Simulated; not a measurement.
# AuCu3-type YbAg3

Level of theory: DFT, PBE, scalar-relativistic, no spin polarisation; plane waves to 420 eV with PAW datasets, 8×8×8 k-mesh, Gaussian smearing of 0.05 eV; PAW files: the program's generated set soft_2.

```
Yb Ag
1.0
     4.39607    0.00000    0.00000
     0.00000    4.39607    0.00000
     0.00000    0.00000    4.39607
Yb Ag
1 3
Direct
  0.00000 0.00000 0.00000
  0.00000 0.50000 0.50000
  0.50000 0.50000 0.00000
  0.50000 0.00000 0.50000
```

The structure was built from a prototype; whether the compound forms in it isn't claimed.

The cell above was scaled in volume, its shape and atoms being fixed by the lattice's symmetry. Energies are counted from the cell above.

Cell and atoms are those of this level's equilibrium.

```tsv
V (Å³/atom)	ΔE (meV/atom)	P (GPa)
20.07	13.6	4.0
20.39	7.0	2.7
20.81	1.7	1.3
21.24	0.0	0.0
21.66	1.5	-1.1
22.09	?	?
22.73	16.8	-3.4
23.36	32.4	-4.4
```

Task: Fill in the withheld row.

Result: ΔE (meV/atom): 5.8, P (GPa): -2.1.

Task: What do the points give for the equilibrium volume, the bulk modulus and its pressure derivative (third-order Birch–Murnaghan)?

Result: V0 = 21.24 Å³/atom, B0 = 60 GPa, B0′ = 5.3.

B0·V0 = 59.9 GPa × 21.24 Å³ = 7.94 eV/atom sets the scale: near the minimum ΔE ≈ ½ B0 V0 x², with x = V/V0 − 1, and a pressure of 0.6 GPa squeezes the volume by about 1 %. At the ends of the curve: x = −5.5 % predicts 12.1 meV/atom and the run gives 13.6; x = +10.0 % predicts 39.6 meV/atom and the run gives 32.4. Compression costs more and expansion less than the parabola says, since the crystal stiffens as it shrinks; B0′ measures that.

Without a U the 4f levels of Yb lie too near the Fermi level, so their share of the states there, and what hangs on it, is overstated. For elements this heavy, spin–orbit coupling would shift levels and gaps; it isn't included here. Spin polarisation wasn't allowed in this run, so with an open shell this may not be the ground state. The run is a metal.

Time and hardware: 8 of the runs behind this (PBE single point; inputs of 4 atoms) took 4 to 27 s of wall time each (median 4.8 s), on 2 threads of Arm Neoverse V2. Launch command: `dft run input.yaml --threads 2 --pin off --max-ram 2662MiB --backend cpu --events-out ev --progress --plain --runs-dir out`. The hosts were shared with other jobs. The program was a development build.
